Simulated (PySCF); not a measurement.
**What different calculations give for C2H7F2InO (SMILES COC.[F][InH][F])**

```json
[
 {"quantity": "dipole moment", "value": "4.11 D", "level": "PBE/def2-TZVP, PySCF", "conditions": "[1]"},
 {"quantity": "dipole moment", "value": "4.23 D", "level": "PBE0/def2-TZVP, PySCF", "conditions": "[1]"},
 {"quantity": "highest occupied level", "value": "-7.38 eV", "level": "PBE/def2-TZVP, PySCF", "conditions": "[1]"},
 {"quantity": "highest occupied level", "value": "-9.02 eV", "level": "PBE0/def2-TZVP, PySCF", "conditions": "[1]"},
 {"quantity": "mean static polarisability", "value": "66.2 bohr³", "level": "PBE/def2-TZVP, PySCF", "conditions": "[1]"},
 {"quantity": "mean static polarisability", "value": "62.3 bohr³", "level": "PBE0/def2-TZVP, PySCF", "conditions": "[1]"},
 {"quantity": "orbital gap", "value": "5.44 eV", "level": "PBE/def2-TZVP, PySCF", "conditions": "[1]"},
 {"quantity": "orbital gap", "value": "8.03 eV", "level": "PBE0/def2-TZVP, PySCF", "conditions": "[1]"}
]
```

[1] gas phase, geometry PBE-D3(BJ)/def2-SVP.

Read each number with its level of theory.
